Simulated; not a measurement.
**Frozen-phonon scan for MgF2 (rutile)**

Relaxed MgF$_{2}$ (rutile):

```xyz
12
Lattice="9.1110 0.0000 0.0000 4.5555 4.5555 0.0000 0.0000 0.0000 3.0120" Properties=species:S:1:pos:R:3 pbc="T T T"
Mg     2.2777     2.2777     1.5060
Mg     6.8332     2.2777     1.5060
Mg     0.0000     0.0000     0.0000
Mg     4.5555     0.0000     0.0000
F      3.6580     0.8975     1.5060
F      8.2134     0.8975     1.5060
F     10.0085     3.6580     1.5060
F      5.4530     3.6580     1.5060
F      1.3802     1.3802     0.0000
F      5.9357     1.3802     0.0000
F      3.1753     3.1753     0.0000
F      7.7307     3.1753     0.0000
```

A phonon eigenvector at M = (0.5, 0.5, 0.0) is frozen into this cell: atom i moves by Q times the vector below, so Q is the largest atomic displacement, in Å. The cell is held. It is one choice among 2 degenerate patterns. (q is in reciprocal vectors of the primitive cell; the cell shown is doubled to hold the pattern.)

```json
[
 {"atom": "Mg1", "x": "-0.003", "y": "-0.049", "z": "0.000"},
 {"atom": "Mg2", "x": "0.003", "y": "0.049", "z": "0.000"},
 {"atom": "Mg3", "x": "0.435", "y": "-0.432", "z": "0.000"},
 {"atom": "Mg4", "x": "-0.435", "y": "0.432", "z": "0.000"},
 {"atom": "F5", "x": "-0.118", "y": "0.032", "z": "0.000"},
 {"atom": "F6", "x": "0.118", "y": "-0.032", "z": "0.000"},
 {"atom": "F7", "x": "-0.118", "y": "0.032", "z": "0.000"},
 {"atom": "F8", "x": "0.118", "y": "-0.032", "z": "0.000"},
 {"atom": "F9", "x": "0.703", "y": "-0.712", "z": "0.000"},
 {"atom": "F10", "x": "-0.703", "y": "0.712", "z": "0.000"},
 {"atom": "F11", "x": "0.703", "y": "-0.712", "z": "0.000"},
 {"atom": "F12", "x": "-0.703", "y": "0.712", "z": "0.000"}
]
```

Method: LDA (plane waves to 420 eV, PAW, scalar-relativistic). k mesh 7×7×11 (Γ-centred), Fermi-Dirac smearing 0.05 eV. Energies are smeared free energies. Stress and pressure are positive under compression. MgF2 was relaxed with its symmetry unable to fall. The relaxation of MgF2 began in Pnnm and ended in this group. The zero of ΔE is the undisplaced structure.

```
Q (Å)   ΔE (meV/cell)  −dE/dQ from forces (eV/Å)  P (GPa)
------  -------------  -------------------------  -------
-0.280            678                      5.041     1.04
-0.233            465                      4.094     0.69
-0.187            295                      3.211     0.43
-0.140            165                      2.373     0.23
-0.093             73                      1.567     0.10
-0.047             18                      0.779     0.02
0.000               0                      0.000     0.00
0.047              18                     -0.779     0.02
0.093              73                     -1.567     0.10
0.140             165                     -2.373     0.23
0.187             295                     -3.211     0.43
0.233             465                     -4.094     0.69
0.280             678                     -5.041     1.04
```

What the scan shows:

The energy at Q = 0.280 Å is 678 meV/cell. Space group of the distorted cell: P2/m (No. 10), lowered from P4_2/mnm. Symmetry of the curve: even: the same for both signs. Shape of the curve: a single well with its minimum at or next to zero displacement. Harmonic wavenumber from the curvature (finite differences): 218 cm⁻¹. Wavenumber by perturbation theory (DFPT, on another k mesh): 218 cm⁻¹.

(A displaced cell: forces are minus the slopes of the energy, force constants its curvatures, and phonons follow from these.)
